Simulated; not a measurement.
Input:

Bi$_{2}$TeO$_{2}$:
```xyz
5
Lattice="-1.9835 1.9835 6.3134 1.9835 -1.9835 6.3134 1.9835 1.9835 -6.3134" Properties=species:S:1:pos:R:3 pbc="T T T"
Bi     0.0000     0.0000     4.3883
Bi     0.0000     0.0000     8.2385
O      0.0000     1.9835     3.1567
O      1.9835     0.0000     3.1567
Te     0.0000     0.0000     0.0000
```

This is the PBEsol-relaxed structure.

Task: All from DFT-PBEsol with PAW potentials, unless another level is named. Predict the electronic character.

Result: no gap, with almost no states at the Fermi level (zero-gap or semimetallic).

Task: Predict the formation energy from the elements (no fitted shifts).

Result: -0.92 eV/atom.

Space group I4/mmm. The start of the workflow was typed in or built on a structure type; neither database checked (COD, Materials Project) lists it. Whether it is the stable phase at ambient conditions was not checked. The cell was relaxed with PBEsol under the symmetry of its start; whether a distortion lowers the energy is not shown. A small band overlap can be real or an error of a semilocal functional. The references are the lowest solids computed at this level, not always the standard phases (solids in place of the gases). Scalar-relativistic: spin–orbit coupling is off unless named, which matters more the heavier the elements.

Potentials: the earlier of the program's two PAW sets. The files were generated under PBE; for other functionals the program regenerates the frozen cores, and for LDA and PBEsol the local potential too.
